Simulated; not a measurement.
Relaxed bulk InSe:

```
CELL_PARAMETERS angstrom
2.01820 1.16521 8.30333
-2.01820 1.16521 8.30333
0.00000 -2.33041 8.30333
ATOMIC_POSITIONS crystal
In 0.00005 0.00005 0.00005
In 0.11218 0.11218 0.11218
Se 0.61514 0.61514 0.61514
Se 0.83034 0.83034 0.83034
```

Miller indices refer to the conventional cell of R3m (No. 160), a = 4.036 Å, b = 4.036 Å, c = 24.910 Å, α = 90.00°, β = 90.00°, γ = 120.00°. The bulk's gap is 0.30 eV.

Theory: DFT PBE+D3(BJ), scalar-relativistic, plane waves, PAW. Cutoff 420 eV, Gaussian smearing of 0.05 eV, no spin polarisation. A dipole correction acts along the normal.

The slab isn't stoichiometric, so its surface energy depends on the chemical potentials and isn't given. This cut of an insulator is polar or leaves open shells, so the slab is metallic here; real surfaces compensate by reconstruction or adsorbates. The slab's middle planes relax by over 3 % too, so it holds no bulk-like region.

A relaxed slab with low-index faces, about a nanometre thick, has these properties:

```json
{"Gap of the slab on the mesh": "none (metal or semimetal)", "Work function": "4.40 eV (top), 4.38 eV (bottom)"}
```

Problem. Which low-index plane was cut, and which atoms end it?

Solution. The (001) plane, with In in the top plane and In in the bottom one as cut, before relaxation. The planes from bottom to top: In, In, Se, Se, In, In.

Spin polarisation was left out, and a magnetic state may lie lower. Gaps are read on the k points sampled, so a band crossing between them can be missed.

Wall-clock times, where recorded: PBE+D3(BJ) single point (6 atoms), 28 s on one thread of Intel Xeon at 2.7 GHz; PBE+D3(BJ) cell relaxation (4 atoms), 2 min on 4 threads of Arm Neoverse V1; PBE+D3(BJ) relaxation (6 atoms), 3 min on one thread of Intel Xeon at 2.7 GHz. This isn't a like-for-like benchmark. The hosts were shared, and the program was a development build.
